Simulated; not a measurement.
The relaxed structure here is a generated cell of WC: the first start was made by placing the elements on the sites of a structure type, and the end was not matched to a known phase here, so it may be hypothetical. Known forms of WC include space group No. 187.

The end point of a relaxation of WC. Space group P2₁/m (No. 11). Calculation: PBEsol (plane waves to 420 eV, PAW, scalar-relativistic).

Space group P2₁/m (No. 11); a = 3.007 Å, b = 2.703 Å, c = 5.345 Å, α = γ = 90.00°, β = 96.49°

```csv
atom,site,symmetry,x,y,z
W,2e,m,0.2722,0.2500,0.6833
C,2e,m,0.1400,0.7500,0.0185
```

| Property | Value |
|---|---|
| Volume per atom | 10.79 Å³ |
| Density | 15.07 g/cm³ |
| Band gap | no gap (metallic) |
| Density of states at the Fermi level | about 0.47 states/eV/atom (0.05 eV Fermi–Dirac broadening, 16×17×9 k-mesh) |
| Shortest distances | C–C 1.59 Å; C–W 2.13 Å; W–W 2.70 Å |
| k-mesh | 16×17×9 |

Band energies at high-symmetry points (eV from the Fermi level; labels of this space group; no spin-orbit coupling), from −5 eV up to 2.5 eV:

| point | energies |
|---|---|
| Γ | -4.41 -4.36 -3.44 -1.53 0.58 1.58 1.74 |
| Z | -3.87 -3.87 -1.89 -1.89 -0.86 -0.86 -0.03 -0.03 |
| D | -4.48 -4.48 -2.10 -2.10 -1.65 -1.65 -0.25 -0.25 |
| B | -3.94 -3.62 -1.30 -0.09 0.63 2.17 2.53 |
| A | -4.99 -4.24 -2.45 -1.75 -1.60 -0.03 1.53 |
| E | -4.26 -4.26 -0.17 -0.17 |
| C2 | -4.95 -4.95 -2.68 -2.68 -2.01 -2.01 |
| Y2 | -3.64 -2.37 -2.35 -0.15 0.30 0.54 2.26 |

No spin polarisation in the result.

The run could not lose the symmetry of its start; a randomly shaken copy of 8 atoms returns to this structure.
